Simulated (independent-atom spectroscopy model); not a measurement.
Calculated for a thin film: kinematic factor at the mean atomic weight, Rutherford cross section in the laboratory frame with L'Ecuyer screening, area = atoms × cross section. Energy loss, isotope splitting and nuclear resonances are left out, resolution is ideal, and atoms about as light as the ion give no peak. Conditions: 2 MeV ⁴He ions, scattering angle 150°.

Question: Which composition gives this spectrum?

```
energy (keV)  relative intensity
         770                 1.8
        1581                13.4
        1659                19.6
        1794               100.0
```

In this model the signal per atom, relative to the largest, is 0.0184 for the peak at 770, 0.268 for the peak at 1581, 0.391 for the peak at 1659, 1.00 for the peak at 1794.

A. Ba₂Cu₃Br₂O₄
B. Ba₂CuBrO₂
C. Ba₂Cu₂Br₃O₃
D. Ba₂Cu₂Br₃O₄

Answer: B. Assignments: 770 O, 1581 Cu, 1659 Br, 1794 Ba. Intensity over signal per atom gives O 1.8/0.0184 ≈ 100, Cu 13.4/0.268 ≈ 50, Br 19.6/0.391 ≈ 50, Ba 100.0/1.00 ≈ 100, in the ratio 2 : 1 : 1 : 2.
